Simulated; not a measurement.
Values for one crystal, relaxed and computed with r²SCAN (plane waves, PAW); other levels are named.

| Quantity | Result |
|---|---|
| Volume per atom | 32.83 Å³ |
| Band gap | 1.60 eV (direct) |
| Formation energy from the elements (no fitted shifts) | -0.47 eV/atom |
| Conduction-band minimum | at Γ |
| Valence-band maximum | at Γ |

Q: Which compound is it?
A. MgTe2, Pa-3 (Mg on 4a, Te on 8c)
B. B2O3, P3_121 (B on 6c, O on 6c, O on 3a)
C. SiO2, P3_121 (Si on 3a, O on 6c)
D. CdGa2Te4, I-4 (Cd on 2a, Ga on 2d, Ga on 2b, Te on 8g)

A: D, CdGa2Te4, I-4 (Cd on 2a, Ga on 2d, Ga on 2b, Te on 8g)

The first step of the workflow began from a Materials Project structure, measured or hypothetical; the Crystallography Open Database files this formula in space group No. 82, but the cells were not matched. Whether it is the stable phase at ambient conditions was not checked. The r²SCAN relaxation kept the symmetry of its start; its stability against distortions is not shown here. The references are the lowest solids computed at this level, not always the standard phases. Scalar-relativistic: spin–orbit coupling is off unless named, which matters more the heavier the elements.

Potentials: the earlier of the program's two PAW sets.
